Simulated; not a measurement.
CaO:
```
CELL_PARAMETERS angstrom
      4.14940     0.00000     0.00000
      0.00000     4.14940     0.00000
      0.00000     0.00000     3.20749
ATOMIC_POSITIONS crystal
  Ca 0.50000 0.00000 0.28532
  Ca 0.00000 0.50000 0.71468
  O  0.00000 0.00000 0.00000
  O  0.50000 0.50000 0.00000
```

Relaxed with PBEsol. Special points in fractions of this cell's reciprocal vectors: Γ (0.000, 0.000, 0.000); X (0.000, 0.500, 0.000); M (0.500, 0.500, 0.000); Z (0.000, 0.000, 0.500); R (0.000, 0.500, 0.500); A (0.500, 0.500, 0.500).

Question: List the band energies nearest the valence-band maximum at these points for PBEsol (plane waves, PAW).

Answer: In eV from the valence-band maximum; about four levels below and three above (degenerate sets whole), none deeper than 8.9 eV; points with the same levels are listed once.

```
k                    below                above
-  -----------------------  -------------------
Γ  -1.45 -0.44 -0.14 -0.14       3.28 4.47 4.94
X  -1.21 -1.21 -0.55 -0.55  4.34 4.34 5.83 5.83
M  -0.77 -0.77 -0.25 -0.25  4.49 4.49 5.45 5.45
Z  -2.21 -2.21 -0.47 -0.47       6.28 6.32 6.32
R  -1.64 -1.64 -1.26 -1.26  5.88 5.88 6.05 6.05
A  -1.78 -1.78 -0.48 -0.48  5.17 5.17 5.71 5.71
```

Space group P4/nmm. The start of the workflow was typed in or built on a structure type; neither database checked (COD, Materials Project) lists it. It is not the phase usual at ambient conditions (space group No. 225). Symmetry was held in the PBEsol relaxation. At this level the phase is dynamically unstable (imaginary phonons). The volume moved by -18 % from the start of the relaxation.

Potentials: the earlier of the program's two PAW sets. The files were generated under PBE; for other functionals the program regenerates the frozen cores, and for LDA and PBEsol the local potential too.
